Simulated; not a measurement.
Sn (beta-Sn type, space group I4_1/amd)

```
CELL_PARAMETERS angstrom
     -2.91656     2.91656     1.57902
      2.91656    -2.91656     1.57902
      2.91656     2.91656    -1.57902
ATOMIC_POSITIONS crystal
  Sn 0.75000 0.25000 0.50000
  Sn 0.00000 0.00000 0.00000
```

In this cell atom 1 (Sn, nearest neighbour Sn at 3.022 Å; its periodic images, 3.16 Å or more away, move with it) is moved by u·(1.000, 0.000, 0.000) + v·(0.000, 1.000, 0.000); the rest is frozen.

The numbers are results of PBEsol (plane waves to 420 eV, PAW, scalar-relativistic), not measurements. k mesh 13×13×13 (Γ-centred), Fermi-Dirac smearing 0.05 eV. Compression counts positive. With partly filled bands, energies and forces of such displacements shift with the k mesh and the smearing. Sn was relaxed with its symmetry unable to fall. The PAW data are the program's earlier set. The last digit holds for this mesh only.

Changes of P (GPa) from the point u = 0.000 Å, v = 0.000 Å when one coordinate moves alone (two changes are said to add if the coupling is within 5 % of the smaller one, nearly so within 20 %):

| point | change |
|---|---|
| u = 0.000 Å, v = -0.760 Å | 17.14 |
| u = 0.000 Å, v = -0.380 Å | 3.47 |
| u = -0.760 Å, v = 0.000 Å | 17.14 |
| u = -0.380 Å, v = 0.000 Å | 3.47 |
| u = 0.380 Å, v = 0.000 Å | 3.47 |
| u = 0.760 Å, v = 0.000 Å | 17.14 |
| u = 0.000 Å, v = 0.380 Å | 3.47 |
| u = 0.000 Å, v = 0.760 Å | 17.14 |

### Question
What is the change at u = 0.760 Å, v = 0.380 Å, where both move, and how far is it from the sum?

### Answer
The sum of the single changes is 17.14 + (3.47) = 20.61; the calculation gives 17.68, so the coupling contributes -2.93 (over 20 % of the smaller single change, not additive).

### Question
What is the change at u = -0.760 Å, v = 0.760 Å, where both move, and how far is it from the sum?

### Answer
The sum of the single changes is 17.14 + (17.14) = 34.28; the calculation gives 22.59, so the coupling contributes -11.69 (over 20 % of the smaller single change, not additive).

(For displaced atoms, the force is minus the slope of the energy, and its curvature is a force constant, which sets phonon frequencies.)
